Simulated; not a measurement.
Problem. TiOs (CsCl type, space group No. 221) is relaxed with the unnamed program at the PBE level (PAW). What lattice parameters of the conventional cell result?

Solution. a = 3.094 Å.

Space group Pm-3m (CsCl type). The first step of the workflow began from a Materials Project structure, measured or hypothetical; the Crystallography Open Database files this formula in space group No. 221, but the cells were not matched. Whether it is the stable phase at ambient conditions was not checked. The cell was relaxed with PBE under the symmetry of its start; its stability against distortions is not shown here. The run is not spin-polarised. Scalar-relativistic: spin–orbit coupling is off unless named, which matters more the heavier the elements.

Potentials: the later of the program's two PAW sets.
